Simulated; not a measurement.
The relaxed structure here is a generated cell of ZnCu2SnSe4: the first start was made by a random draw of sites in a space group, and the end was not matched to a known phase here, so it may be hypothetical. Known forms of ZnCu2SnSe4 include space group No. 82.

A relaxed structure of ZnCu2SnSe4. The numbers are results of PBE (plane waves to 420 eV, PAW, scalar-relativistic), not measurements.

```xyz
8
Lattice="0.0000 3.7318 8.0680 3.6858 0.0000 8.0680 3.6858 3.7318 0.0000" Properties=species:S:1:pos:R:3 pbc="T T T"
Cu     5.5287     5.5977    15.8524
Cu     1.8429     1.8659     7.7845
Se     2.4581     3.7318     6.4592
Se     4.9135     3.7318     6.4592
Se     1.8429     1.8659     2.0882
Se     5.5287     5.5977    10.1562
Sn     3.6858     3.7318     3.3873
Zn     3.6858     3.7318     9.9618
```

### Question
Find the space group and the Wyckoff positions (tolerance 0.01 Å).

### Answer
Space group Fmm2 (No. 42); a = 7.372 Å, b = 7.464 Å, c = 16.136 Å, α = 90.00°, β = 90.00°, γ = 90.00°

| atom | site | symmetry | x | y | z |
|---|---|---|---|---|---|
| Cu | 8b | ..2 | 0.2500 | 0.2500 | 0.0176 |
| Se | 8d | .m. | 0.3335 | 0.0000 | 0.0997 |
| Se | 8b | ..2 | 0.2500 | 0.2500 | 0.3706 |
| Sn | 4a | mm2 | 0.0000 | 0.0000 | 0.7901 |
| Zn | 4a | mm2 | 0.0000 | 0.0000 | 0.3826 |

### Question
Give the shortest distances between elements (the closest pairs, up to four, under 3.6 Å).

### Answer
Cu–Se 2.37 Å; Se–Se 2.46 Å; Se–Zn 2.63 Å; Se–Sn 2.93 Å.

```json
{
 "volume_per_atom": "27.74 Å³",
 "band_gap": "no gap (metallic)",
 "Density of states at the Fermi level": "about 0.17 states/eV/atom (0.05 eV Fermi–Dirac broadening, 9×9×9 k-mesh)"
}
```

The relaxed cell holds bonded Se–Se pairs (2.46 Å). No spin polarisation in the result.

The run could not lose the symmetry of its start: the end is stationary, and may be a saddle point rather than a minimum.
